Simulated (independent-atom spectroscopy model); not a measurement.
Model calculation of the angle-resolved photoelectron peak ratio of a uniform film on a substrate, with effective attenuation lengths from TPP-2M inelastic mean free paths (nominal band gaps) corrected for elastic scattering by the single-scattering albedo, Dirac-Hartree-Slater cross sections, magic-angle geometry in the dipole approximation. Angles are from the surface normal. Film AlN (2.92 g/cm³) on Si (2.33 g/cm³), photon energy 1486.7 eV, peaks N 1s (film) and Si 2s (substrate).

Attenuation lengths: 2.34 nm for the film peak in the film, 2.80 nm for the substrate peak in the film and 2.75 nm in the substrate.

Q: The model is R = R∞·[1 − exp(−d/(L_f cos θ))]/exp(−d/(L_s cos θ)), with L_f and L_s the lengths of the film and substrate peaks in the film, and R∞ = 1.373 the ratio of the two bulk signals. How thick is the film?

```tsv
emission angle (°)	film/substrate ratio
0	1.40
10	1.43
20	1.52
30	1.70
40	2.02
45	2.26
50	2.61
55	3.12
```

A: d = 1.8 nm. At normal emission 1 − exp(−d/L_f) = 0.537 and exp(−d/L_s) = 0.525, which gives R ≈ 1.40.
